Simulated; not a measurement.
**Bi2S3: gradients before and after relaxing the atoms**

Start: a COD entry (listed for 7.2 GPa), taken as it stands.

Space group Pnma (No. 62); a = 10.7010, b = 3.8655, c = 10.5650 Å.

```
site  Wyckoff  site symmetry       x       y       z
 Bi1       4c            .m.  0.9971  0.2500  0.6744
 Bi5       4c            .m.  0.3275  0.2500  0.4674
  S9       4c            .m.  0.0493  0.2500  0.1296
 S13       4c            .m.  0.3745  0.2500  0.0607
 S17       4c            .m.  0.2232  0.2500  0.7990
```

One atom of each set is listed.

Computed with an electronic-structure code: DFT, PBE, plane waves and PAW, scalar-relativistic, 420 eV cutoff, Γ-centred 3×7×3 k-points, Fermi–Dirac smearing 0.02 eV.

The largest force at the start is 0.50 eV/Å. Relaxing the ions at fixed cell moves them by 0.071 Å at most (atom 7, Bi) and 0.044 Å rms.

```
site  moved (Å)   first shell before    first shell after  V_zz before (10²¹ V/m²)  η before
 Bi1      0.056   7 S at 2.66–2.94 Å   7 S at 2.70–2.90 Å                     1.47      0.08
 Bi5      0.071   7 S at 2.59–3.06 Å   7 S at 2.67–3.01 Å                   -16.60      0.04
  S9      0.026  5 Bi at 2.59–2.90 Å  5 Bi at 2.67–2.88 Å                    -2.74      0.80
 S13      0.019  5 Bi at 2.66–3.06 Å  5 Bi at 2.70–3.01 Å                    -5.82      0.03
 S17      0.024  4 Bi at 2.68–2.94 Å  4 Bi at 2.72–2.90 Å                     1.69      0.33
```

Question: How do the gradients change?

Answer: 

| site | V_zz after | η after | change of V_zz |
| --- | --- | --- | --- |
| Bi1 | -3.45 | 0.01 | – |
| Bi5 | -9.55 | 0.23 | +7.05 |
| S9 | -1.74 | 0.34 | +1.00 |
| S13 | -5.56 | 0.17 | +0.26 |
| S17 | 0.98 | 0.32 | -0.71 |

The largest change of V_zz along a kept axis is on Bi5, from -16.60 to -9.55. In per cent, |V_zz| changes by -42 on Bi, -42 to -4 on S (all sites that start above 0.5, bar those whose gradient vanishes or changes sign or whose main axis turns by over 40°). Where |V_zz| stays above 0.1 and the axes keep their order, η moves most on S9, from 0.80 to 0.34. On Bi1 the largest principal value lies along another axis in the second run, so the two V_zz can't be compared directly.

Spin–orbit coupling is left out, which by the program's warning shifts gradients at and beside heavy atoms such as Bi by some per cent, and by up to a factor of two.
Before: At this cell the PBE pressure is 11 GPa, so with PBE the cell would grow if it were relaxed.
After: At this cell the PBE pressure is 10 GPa, so with PBE the cell would grow if it were relaxed.

Cost: of two timed runs behind this (inputs of 20 atoms), the shorter needed 33 s of wall time and the longer 2 min, on 2 threads of Arm Neoverse V2. Launch command: `dft run input.yaml --threads 2 --pin off --max-ram 5120MiB --backend cpu --events-out ev --progress --plain --runs-dir out`. The hosts were shared, so the times are rough. The program was a development build.
